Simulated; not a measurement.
SnF$_{2}$:
```cif
data_F8Sn4
_chemical_formula_sum 'Sn4 F8'
_space_group_name_H-M_alt 'P212121'
_space_group_IT_number 19
_space_group_name_Hall 'P 2ac 2ab'
_cell_length_a 4.56470
_cell_length_b 5.16634
_cell_length_c 8.01658
_cell_angle_alpha 90.000
_cell_angle_beta 90.000
_cell_angle_gamma 90.000
loop_
_space_group_symop_operation_xyz
  'x, y, z'
  '-x+1/2, -y, z+1/2'
  'x+1/2, -y+1/2, -z'
  '-x, y+1/2, -z+1/2'
loop_
_atom_site_label
_atom_site_type_symbol
_atom_site_symmetry_multiplicity
_atom_site_Wyckoff_symbol
_atom_site_fract_x
_atom_site_fract_y
_atom_site_fract_z
_atom_site_occupancy
Sn1 Sn 4 a 0.29207 0.01236 0.62135 1
F1 F 4 a 0.42376 0.20937 0.30710 1
F2 F 4 a 0.04369 0.39212 0.04056 1
```

Relaxed at zero pressure with the unnamed program at the LDA level (PAW).

Question: The volume is lowered by 9 % and shape and atoms relax at that volume. What pressure results, and how do the axes share the change?

Answer: 2.4 GPa; a -3.4 %, b -3.7 %, c -2.1 %; the energy rises by 11 meV/atom.

Question: The gap sampled on the k-mesh is 3.21 eV before. And after?

Answer: 2.92 eV.

Question: Give the new structure.

Answer: 
Space group P2₁2₁2₁ (No. 19); a = 4.4077 Å, b = 4.9744 Å, c = 7.8464 Å, α = β = γ = 90.00°

| atom | site | symmetry | x | y | z |
|---|---|---|---|---|---|
| Sn | 4a | 1 | 0.3199 | 0.0195 | 0.6255 |
| F | 4a | 1 | 0.4460 | 0.1620 | 0.3331 |
| F | 4a | 1 | 0.0572 | 0.3958 | 0.0183 |

The phase is kept; no other phase was compared at this pressure.

Space group P2_12_12_1. The workflow started from a Materials Project entry (that database holds measured and hypothetical structures alike); the Crystallography Open Database files this formula in space group No. 19, but the cells were not matched. Its standing as an ambient phase is unchecked. The LDA relaxation kept the symmetry of its start; whether a distortion lowers the energy is not shown. Scalar-relativistic: spin–orbit coupling is off unless named, which matters more the heavier the elements.

Potentials: the later of the program's two PAW sets.
